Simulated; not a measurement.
# Is this In₂SbAs stable against decomposition?

Method: DFT PBE, scalar-relativistic, plane waves, PAW. All cells share a 420 eV cutoff and Γ-centred k meshes spaced at most about 0.3 Å⁻¹ (about 0.25 or finer for metals, 2π included). No spin polarisation.

Energies over the elements count from the elements' standard structures at the same level, with no fitted energy shifts.

All energies are static (0 K, no zero-point motion). These runs have no spin–orbit coupling, which can matter for Sb. The reference form of As is held partly by dispersion forces, which this level lacks.

The competitors are the elements and 6 reference phases of this chemical system (from databases or known types: In2Sb, In2SbAs, In5Sb3, InAs, InSb, SbAs), relaxed at the same level; other known phases may be missing.

The candidate was reached from: random cell.

```xyz
4
Lattice="5.3343 0.0000 0.0000 -2.6671 4.6196 0.0000 0.0000 0.0000 5.9287" Properties=species:S:1:pos:R:3 pbc="T T T"
In    0.0000    3.0798    2.9644
In    0.0000    0.0000    0.0000
Sb    0.0000    0.0000    2.9644
As    2.6672    1.5399    2.9644
```

Task: Is it stable, and against what?

Result: Not stable. Its formation energy is 0.431 eV/atom. The lowest competing mixture at this composition is this:

```
phase      space group             source  share of atoms  ΔE_f (eV/atom)
 InAs  F-43m (No. 216)  Materials Project          0.5000          -0.244
 InSb  F-43m (No. 216)  Materials Project          0.5000          -0.128
```

The mixture lies at -0.186 eV/atom, and the candidate lies 0.62 eV/atom above it. The candidate matches no cell in the subsets of the Crystallography Open Database and the Materials Project at hand. The margin is far too high for a likely synthesis.
